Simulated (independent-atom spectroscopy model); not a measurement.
Model calculation of the refractive index n = 1 − δ + i β from Henke atomic scattering factors, independent atoms; the tables cover 30 eV to 30 keV.

The intended calculation: Nb₄VSe₈, density 6.44 g/cm³, photon energy 8047.8 eV.

Q: This was typed. What does the program do?

```yaml
formula: Nb4VSe8
density: -6.44   # g/cm3
photon_energy: 8047.8   # eV
```

A: It refuses the input: density must be positive. The density has a minus sign. The sound input gives δ = 1.771e-05 and β = 8.460e-07.
